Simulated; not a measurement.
Monolayer W2CF2 (M2XT2 MXene (hcp sites)-type, P-3m1 in the vacuum cell, 5 atoms) under equal strain ε along x and y, atoms relaxed, plane-wave PAW PBE. Strained cells keep size and symmetry, so buckling is not allowed; words on stability below refer to the unstrained layer.

```csv
ε (%),tension xx (N/m)
-4,?
-2,-6.18
0,0.00
2,5.80
4,10.55
```

Fit the shown tensions and predict the withheld one.

A parabola gives σ = 0.10 + 297.8ε + (-894)ε² N/m, whose slope estimates C11 + C12. At ε = -0.04 that is -13.24 N/m. The run itself gave -14.35 N/m.

The layer was typed in or built on a layer type; whether it exists free-standing was not checked. Symmetry was held in the PBE relaxation. At this level the unstrained layer is dynamically unstable: a degenerate pair of in-plane modes at Γ is imaginary (84i cm⁻¹), so the tensions belong to a structure held by symmetry. No spin polarisation was allowed. No Hubbard U is applied. Scalar-relativistic: spin–orbit coupling is off unless named, which matters more the heavier the elements.

Potentials: the later of the program's two PAW sets.
